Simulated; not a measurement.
Mo$_{3}$Ir (Cu3Au type) was relaxed and computed twice (plane waves, PAW), once with PBEsol and once with r²SCAN.

```json
[
 {"": "cell", "run 1": "a = 3.937 Å, b = 3.937 Å, c = 3.937 Å, α = 90.00°, β = 90.00°, γ = 90.00°", "run 2": "a = 3.914 Å, b = 3.914 Å, c = 3.914 Å, α = 90.00°, β = 90.00°, γ = 90.00°"},
 {"": "ΔH_f (eV/atom)", "run 1": "0.01", "run 2": "-0.01"},
 {"": "B₀ by P(V) fit (GPa)", "run 1": "291", "run 2": "299"},
 {"": "K_Hill (GPa)", "run 1": "293", "run 2": "300"},
 {"": "G_Hill (GPa)", "run 1": "105", "run 2": "113"},
 {"": "Θ_D (K)", "run 1": "381", "run 2": "395"}
]
```

Q: Which run used which functional?

A: Run 1 is r²SCAN, run 2 is PBEsol.

Constructed cells (a structure type filled with these elements, in neither database checked): Mo3Ir, Cu3Au type. All cells were relaxed under the symmetry of their starts (and spin orders); stability against distortions was not tested throughout. Rows with no word on spin ran without spin polarisation. Spin–orbit coupling is left out wherever it is not named.

Potentials: the earlier of the program's two PAW sets. The files were generated under PBE; for other functionals the program regenerates the frozen cores, and for LDA and PBEsol the local potential too.

The program is a plane-wave DFT code.

Formation energies count from the lowest solids of the elements computed at the same level, not from gases.
